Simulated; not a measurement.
input.yaml

```yaml
crystal:
  lattice:
    - [3.1281393226, 0.0, 0.0]
    - [-1.5640696613, 2.7090481199, 0.0]
    - [0.0, 0.0, 5.5917435197]
  atoms:
    - { symbol: Pa, position: [0.3333333333, 0.6666666667, 0.25] }
    - { symbol: Pa, position: [0.6666666667, 0.3333333333, 0.75] }
hamiltonian:
  xc: pbesol
  pseudopotentials:
    kind: paw
    paw:
      Pa: "pseudopotentials/Pa.paw"
basis:
  ecutwfc: 420
  fft_grid_basis: typed
kpoints:
  mp_grid: { grid: [19, 19, 9], shift: [0, 0, 0] }
magnetization:
  spin_polarized: false
scf:
  occupations: { method: fermi_dirac, width: 0.1 }
output:
  write_density: true
  write_potential: true
  elf: true
  volumetric_format: npy
```

Terminal output

```
Warning: the record states the generating functional pbe (its physics header spells it `PBE`), which answers neither for hamiltonian.xc's functional nor for the pbesol family's — results may be inconsistent (PPs are generated against a specific XC)
band count auto-derived: 31 (N_el = 26.0; filled up to band 13; 17 by the electrons, moments and atoms)
Engine: dft, aarch64-unknown-linux-gnu
Pseudopotentials: kind: paw
Pseudopotential: Pa, paw, valence charge 13, recommended cutoff 420 eV (normal) 
Functional definition: PBEsol
  exchange = pbesol_x
  correlation = pbesol_c
Crystal: 2 atoms, lattice volume = 47.386 Å³
Basis set: ecut = 420 eV, 919 PW (Γ)
Bands: 31, of which v1, the nominal top of the filled ones, is band 13 counted from 1 (12 counted from 0)
Symmetry: 24 space group operations
Space group: P63/mmc (ITA 194), of the structure as read, at distance tolerance 3.6e-5 Å
k-points: 200 of 3249
Non-local potential: Pa, projectors of the file, l = 0: 3, l = 1: 2, l = 2: 2, l = 3: 3
PAW form: soft (Blöchl's): semilocal exchange-correlation on the pseudo side does not see the compensation charge
PAW frozen core: Pa, regenerated for the run's functional, and the local potential with it (the file was generated under x = pbe(κ = 0.804, μ = 0.2195149727645171), c = pbe(β = 0.06672455060314922))
PAW one-centre angular grid: Pa, 590 points (default); XC on 64 Gauss nodes
Initial density: superposition of atomic densities (neutral atoms: chi_scale 0, normalization atom), corrected by the library's trained network
Initial wavefunctions: pseudopotential atomic-orbital guess
Functional: x = pbesol(κ = 0.804, μ = 0.12345679012345678), c = pbesol(β = 0.046)
SCF iter   1: F=—  HF=-26933.857239 eV  |F-HF|=—  |Δ(HF+E_count)|=         —  Δρ=1.33e-2  dr2=4.93e-2  ethr=1.77e-3  ⟨swp⟩=5.8  Hψ=29941  notcnv=0  defer=108
SCF iter   2: F=—  HF=-26933.850442 eV  |F-HF|=—  |Δ(HF+E_count)|=   6.80e-3  Δρ=7.26e-3  dr2=1.41e-2  ethr=1.90e-4  ⟨swp⟩=1.0  Hψ=7800  notcnv=0  defer=109
SCF iter   3: F=—  HF=-26933.849075 eV  |F-HF|=—  |Δ(HF+E_count)|=   1.37e-3  Δρ=1.06e-3  dr2=3.70e-4  ethr=5.41e-5  ⟨swp⟩=1.0  Hψ=5953  notcnv=0  defer=109
SCF iter   4: F=—  HF=-26933.849017 eV  |F-HF|=—  |Δ(HF+E_count)|=   5.79e-5  Δρ=1.69e-4  dr2=8.19e-6  ethr=1.42e-6  ⟨swp⟩=1.0  Hψ=5991  notcnv=0  defer=109
SCF iter   5: F=—  HF=-26933.849018 eV  |F-HF|=—  |Δ(HF+E_count)|=   9.80e-7  Δρ=2.37e-5  dr2=2.51e-7  ethr=3.15e-8  ⟨swp⟩=2.3  Hψ=8053  notcnv=0  defer=109
SCF iter   6: F=-26933.849018 eV  HF=-26933.849018 eV  |F-HF|=5.89e-9  |Δ(HF+E_count)|=   4.86e-8  Δρ=4.37e-6  dr2=1.04e-8  ethr=3.85e-10  ⟨swp⟩=6.2  Hψ=16729  notcnv=0
SCF 1 converged in 6 iterations: F = -26933.849018 eV  dr2 = 1.04e-8
SCF converged after 6 iterations
Free energy (F): -26933.849018 eV
Harris-Foulkes:  -26933.849018 eV  (|F-HF|=5.89e-9)
Internal energy: -26933.714955 eV  (E = F + TS)
E sigma→0 (E₀):  -26933.781987 eV
Entropy (-TS):   -0.134063 eV (-67.031 meV/atom)
Fermi energy:    21.168167 eV
--- Per-component energies (eV) ---
  E_band       = 151.410047
  E_kinetic    = 506.578396
  E_local      = -524.758319  (includes V_loc(G=0)·N_el)
  E_nonlocal   = 387.007929
  E_hartree    = 175.746892
  E_xc         = -471.235229
  E_vxc        = -362.204994  (∫ρ·V_xc dr)
  E_paw        = -24563.271710  (= ΣΔE_a)
  E_vpaw       = -206.704733  (= ΣTr[D̂ρ^β])
  E_aug_tail   = 0.000007  (compensation charges beyond the density's cutoff)
  E_ewald      = -2444.098446
  E_core_change = 0.315525  (= ΣΔE_core)
  E_smearing   = -0.134063  (= −TS)
  E_closure    = 0.000000  (closes the sum)
  Σ components = -26933.849018   (vs F -26933.849018, Δ=0.00e0)
--- Band table (eV; the first three rows and the last of 200) ---
  k-point 0: bands = ["-20.7927", "-20.3987", "0.8188", "4.5190", "4.8593", "4.8593", "5.2381", "5.2381", "16.4929", "17.9444", "20.1842", "20.8001", "20.9645", "21.7273", "22.0206", "22.0206", "22.3836", "22.3836", "22.4356", "22.4797", "22.4797", "22.5052", "22.5052", "24.2122", "24.2122", "24.2560", "24.2924", "24.3386", "24.3386", "26.8680", "26.8680"]
  k-point 1: bands = ["-20.7814", "-20.4111", "0.9055", "4.3645", "4.8703", "4.8703", "5.2263", "5.2263", "16.6930", "17.9730", "20.2244", "20.7639", "20.8094", "21.9006", "22.0199", "22.0199", "22.2974", "22.2974", "22.4190", "22.5291", "22.5291", "22.5891", "22.5891", "24.1217", "24.1217", "24.2571", "24.2912", "24.2928", "24.2928", "27.0282", "27.0425"]
  k-point 2: bands = ["-20.7486", "-20.4468", "1.1607", "3.9452", "4.9022", "4.9022", "5.1924", "5.1924", "17.2103", "18.0527", "20.3204", "20.5973", "20.6638", "22.0201", "22.0201", "22.2013", "22.2013", "22.2295", "22.3551", "22.5980", "22.5980", "22.7459", "22.7459", "23.9196", "23.9196", "24.1662", "24.1662", "24.2602", "24.2881", "26.0881", "27.4943"]
  k-point 199: bands = ["-20.0142", "-20.0096", "1.4347", "1.4430", "1.9514", "2.0903", "3.8882", "3.9303", "18.7779", "18.8052", "19.4014", "20.0540", "21.4596", "21.4858", "21.9321", "21.9965", "22.2338", "22.2732", "22.8035", "22.8255", "23.6020", "23.6049", "23.8338", "23.8362", "24.0773", "24.0795", "25.1906", "25.2710", "26.4087", "26.5764", "30.7625"]
```

Launched by

```sh
dft run input.yaml --threads 4 --pin off --max-ram 8192MiB --backend cpu --events-out ev --progress --plain --runs-dir out
```

On 4 threads of Arm Neoverse N1 (shared host) this took about 6.5 s of wall time and 24 s of CPU time, with 0.53 GiB at the peak.
